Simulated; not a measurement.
BaTi₂Te₂O in space group P4/mmm (No. 123; Ba on 1a, Ti on 2e, Te on 2h, O on 1b) under volume change, plane-wave PAW PBEsol, shape and atoms relaxed at each volume.

```
V (Å³/atom)  E − E(relaxed) (meV/atom)  P (GPa)
-----------  -------------------------  -------
20.010                            46.4     8.25
20.669                            19.3     5.00
21.329                             4.5     2.30
21.988                             0.0     0.00
22.648                             4.0    -1.91
23.308                            15.2    -3.49
23.967                            32.3    -4.78
```

What does a third-order Birch–Murnaghan fit give for V₀, B₀ and B′?

V₀ = 21.99 Å³/atom, B₀ = 69.1 GPa, B′ = 5.0.

The start of the workflow was typed in or built on a structure type; neither database checked (COD, Materials Project) lists it. Whether it is the stable phase at ambient conditions was not checked. The cell was relaxed with PBEsol under the symmetry of its start; whether a distortion lowers the energy is not shown. The workflow began spin-polarised and lost its moments. Spin–orbit coupling is left out wherever it is not named.

Potentials: the earlier of the program's two PAW sets. The files were generated under PBE; for other functionals the program regenerates the frozen cores, and for LDA and PBEsol the local potential too.
